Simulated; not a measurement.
With PBE in a plane-wave PAW code, CdTe in the rock salt structure (Fm-3m) relaxes to a = 6.124 Å. Cd has 6 nearest neighbours from 3.06 Å (octahedral); Te has 6 nearest neighbours from 3.06 Å (octahedral). Its formation energy from the elements is -27 kJ/mol of atoms, with no fitted shifts.

Electronic character: metallic (no gap). Gap from PBE with spin–orbit coupling: none (metallic).

The bulk modulus is 46.5 GPa.

This is a known high-pressure phase of the composition, computed here at zero pressure and temperature. The cell was relaxed with PBE under the symmetry of its start; its stability against distortions is not shown here. The references are the lowest solids computed at this level, not always the standard phases. Scalar-relativistic: spin–orbit coupling is off unless named, which matters more the heavier the elements.

Potentials: the earlier of the program's two PAW sets.
